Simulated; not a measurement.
Phonons of a relaxed structure of Cu by density-functional perturbation theory (low response-accuracy setting, no LO–TO term) at Γ and zone-boundary points with q components 0 or ½ of the primitive reciprocal vectors. Calculation: PBEsol (plane waves to 420 eV, PAW, scalar-relativistic). Γ-centred k-mesh 22×22×22, Fermi–Dirac smearing 0.05 eV. The values are rounded to 5 cm⁻¹; only this one mesh and smearing were run.

```xyz
1
Lattice="0.0000 1.7816 1.7816 1.7816 0.0000 1.7816 1.7816 1.7816 0.0000" Properties=species:S:1:pos:R:3 pbc="T T T"
Cu     0.0000     0.0000     0.0000
```

Space group Fm-3m (No. 225), fcc (Cu type).

```json
[
 {"q": "Γ", "wavenumbers (cm⁻¹; i marks imaginary)": "0 (×3)"},
 {"q": "L (½, 0, 0)", "wavenumbers (cm⁻¹; i marks imaginary)": "120 (×2), 260"},
 {"q": "X (½, ½, 0)", "wavenumbers (cm⁻¹; i marks imaginary)": "180 (×2), 260"}
]
```

No instability shows at these points (nothing beyond 15i cm⁻¹, the threshold used here). Other wavevectors were not sampled, so this does not prove stability.

No spin polarisation in the result.
